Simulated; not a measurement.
Al (fcc (Cu type), Fm-3m) at seven volumes, PBE in a plane-wave PAW code, scaled uniformly. One row is withheld.

| V (Å³/atom) | P (GPa) |
|---|---|
| 15.002 | 9.15 |
| 15.497 | 5.56 |
| 15.991 | 2.54 |
| 16.486 | 0.00 |
| 16.980 | ? |
| 17.475 | -3.96 |
| 17.970 | -5.49 |

Task: Fit the shown pressures and predict the withheld one.

Result: P = (3/2)B₀(x^(7/2) − x^(5/2))[1 + (3/4)(B′ − 4)(x − 1)] with x = (V₀/V)^(2/3). Least squares on the six rows gives V₀ = 16.485 Å³/atom, B₀ = 77.8 GPa, B′ = 4.67. At V = 16.980, x = 0.9805 and P = -2.15 GPa. The run itself gave -2.15 GPa.

The PBE relaxation kept the symmetry of its start. The volume moved by -40 % from the start of the relaxation.

Potentials: the later of the program's two PAW sets.
